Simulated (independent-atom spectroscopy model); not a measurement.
**Angle-resolved photoemission from 2.8 nm La₂O₃ on Al₂O₃**

Simulated: angle-resolved photoelectron peak ratio of a uniform film on a substrate, with effective attenuation lengths from TPP-2M inelastic mean free paths (nominal band gaps) corrected for elastic scattering by the single-scattering albedo, Dirac-Hartree-Slater cross sections, magic-angle geometry in the dipole approximation. Angles are from the surface normal. Film La₂O₃ (5.96 g/cm³) on Al₂O₃ (3.95 g/cm³), photon energy 1486.7 eV, peaks La 3d5/2 (film) and Al 2s (substrate).

Attenuation lengths: 1.14 nm for the film peak in the film, 2.09 nm for the substrate peak in the film and 2.81 nm in the substrate.

The ratio is R = R∞·[1 − exp(−d/(L_f cos θ))]/exp(−d/(L_s cos θ)), with L_f and L_s the first two lengths and R∞ = 6.967 the ratio of the bulk signals, which holds the third.

```tsv
emission angle (°)	film/substrate ratio
0	24.4
10	25.0
20	26.9
30	30.9
40	38.5
45	45.0
50	54.9
55	71.2
```
